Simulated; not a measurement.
PrClO in space group P4/nmm (No. 129; Pr on 2c, O on 2a, Cl on 2c), r²SCAN (plane waves, PAW). The conduction-band minimum lies at Γ, with 1 equivalent valley. Second derivatives d²E/dk² of the lowest band at one valley (eV·Å²), along Cartesian directions:

```json
[
 {"direction": "[100]", "d²E/dk²": "2.570"},
 {"direction": "[010]", "d²E/dk²": "2.570"},
 {"direction": "[001]", "d²E/dk²": "0.3122"},
 {"direction": "[110]", "d²E/dk²": "2.570"},
 {"direction": "[101]", "d²E/dk²": "1.442"},
 {"direction": "[011]", "d²E/dk²": "1.442"}
]
```

Question: Find the principal effective masses, the density-of-states mass and the conductivity mass.

Answer: Off-diagonal terms follow from H_xy = H[110] − (H_xx + H_yy)/2, and m*/mₑ = 7.620 eV·Å² over each eigenvalue: 3.0, 3.0, 24. One valley's DOS mass (m₁m₂m₃)^(1/3) = 6.0, conductivity mass 3/(Σ 1/mᵢ) = 4.2 mₑ.

The workflow started from an entry of the Crystallography Open Database (COD). Whether it is the stable phase at ambient conditions was not checked. The cell was relaxed with r²SCAN under the symmetry of its start; its stability against distortions is not shown here. Spin order of the final state: ferromagnetic, the only order run, not a proven ground state. The 4f shell is in the valence, and the state reached may lie above the lowest one. Other orbital occupations within this spin state were not tried. No Hubbard U is applied, and the conduction-band edge is a spin-up band almost wholly on Pr, from the partly filled 4f shell. Semilocal functionals without a U tend to put empty 4f states too low, so these masses describe the band of this calculation and need not be those of the real compound's conduction electrons. They hold only close to Γ. Point labels and valley counts follow the cell and symmetry of the run, lower than the named group. Spin–orbit coupling is left out wherever it is not named.

Potentials: the later of the program's two PAW sets.

Edges and masses are those of Kohn–Sham bands, whose gap is no quasiparticle gap.
